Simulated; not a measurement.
FeBiO3 in space group Amm2 (No. 38; Bi on 2b, Fe on 2a, O on 2b, O on 4d), DFT-PBEsol with PAW potentials. The conduction-band minimum lies at S, with 2 equivalent valleys. Second derivatives d²E/dk² of the lowest band at one valley (eV·Å²), along Cartesian directions:

```tsv
direction	d²E/dk²
[100]	6.070
[010]	3.806
[001]	3.621
[110]	4.937
[101]	4.846
[011]	4.243
```

Problem. Find the principal effective masses, the density-of-states mass and the conductivity mass.

Solution. Off-diagonal terms follow from H_xy = H[110] − (H_xx + H_yy)/2, and m*/mₑ = 7.620 eV·Å² over each eigenvalue: 1.3, 1.8, 2.4. One valley's DOS mass (m₁m₂m₃)^(1/3) = 1.8, conductivity mass 3/(Σ 1/mᵢ) = 1.7 mₑ.

Problem. What effective density of states Nc follows at 300 K for parabolic valleys?

Solution. Nc = 2.509e19 × 2 × (1.8)^(3/2) ≈ 1.2e20 cm⁻³.

The start of the workflow was typed in or built on a structure type; neither database checked (COD, Materials Project) lists it. It is not the phase usual at ambient conditions (space group No. 161). Symmetry was held in the PBEsol relaxation, as lowered by the spin order; its stability against distortions is not shown here. The final state is antiferromagnetic, chosen from 5 collinear starts compared on coarse meshes (ties went to the first, and starts can fall back to one state), not a proven ground state. No Hubbard U is applied. Point labels and valley counts follow the cell and symmetry of the run, lower than the named group. Spin–orbit coupling is left out wherever it is not named.

Potentials: the earlier of the program's two PAW sets. The files were generated under PBE; for other functionals the program regenerates the frozen cores, and for LDA and PBEsol the local potential too.

Edges and masses are those of Kohn–Sham bands, whose gap is no quasiparticle gap.
